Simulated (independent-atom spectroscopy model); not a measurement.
**Core-loss edges of Ca₂ZnAs₂H₄O₁₀**

Material: Ca₂ZnAs₂H₄O₁₀, density 3.673 g/cm³ (from a DFT-relaxed cell). Calculated core-loss signals from Born partial cross sections, each subshell integrated from its own tabulated edge; fine structure, white lines and giant resonances are missing. Listed are K, p, d and f edges from 35 to 3200 eV; where a pair is split by more than 0.35 of the window only the lower edge is given, and overlap of windows is ignored.

Conditions: 100 keV beam, collection semi-angle 20 mrad, window 200 eV.

```
edge (eV)  assignment  relative intensity  cross section (b)
       42     As M4,5               100.0             404000
       89     Zn M2,3                 5.5              44100
      141     As M2,3                 6.5              26200
      346     Ca L2,3                 6.4              25700
      532         O K                 4.1               3270
     1022     Zn L2,3                0.32               2560
     1324     As L2,3                0.32               1270
```

No peak is listed for H: its lines are not excited, lie outside the range or fall under the cut.
